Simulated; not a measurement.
Level of theory: DFT PBE, scalar-relativistic, plane waves, PAW. Cutoff 420 eV, Γ-centred meshes of about 0.25 Å⁻¹ or finer for metals and 0.3 Å⁻¹ for insulators (2π included), Gaussian smearing. Collinear spin where magnetic atoms keep a moment.

A search for Ti2As2S relaxed 22 candidates briefly (structure types from databases with the species swapped, cells proposed by chemical analogy and random cells on Wyckoff sites, of up to 10 atoms) and refined the best few, then tested the leader with random kicks and phonons.

The zero of energy is the elements' standard structures at the same level; no fitted shifts are applied.

Q: Which structure came out lowest?

A: Space group P-3m1 (No. 164), trigonal, a = 3.551 Å, c = 8.359 Å. Ti is surrounded by 3 S at 2.49 Å and 3 As at 2.58 Å; As is surrounded by 1 As at 2.42 Å, 3 Ti at 2.58 Å and 1 S at 2.97 Å; S is surrounded by 6 Ti at 2.49 Å and 2 As at 2.97 Å. It came from a random cell (P-3m1). The next of the refined candidates, in R-3m (No. 166), is level with it within the noise. Its energy over the elements is −0.77 eV/atom, and it has no gap on the mesh, with no moments. Its phonons show no imaginary mode on the q points computed. With its atoms moved at random it came back.

```
CELL_PARAMETERS angstrom
3.55072 0.00000 0.00000
-1.77536 3.07501 0.00000
0.00000 0.00000 8.35929
ATOMIC_POSITIONS crystal
Ti 0.33333 0.66667 0.83097
Ti 0.66667 0.33333 0.16903
As 0.00000 0.00000 0.35555
As 0.00000 0.00000 0.64445
S 0.00000 0.00000 0.00000
```

It is the lowest that this search found, not a proven ground state; larger cells weren't tried, and a mixture of other phases may lie lower. The reference forms of As and S are held partly by dispersion forces, which this level lacks. The runs of the search kept here took about 200 CPU minutes on Intel(R) Xeon(R) Processor @ 2.50GHz (Skylake/Cascade Lake), a shared host. Some candidate types were left out of the draw beforehand, so a known form may be missing.
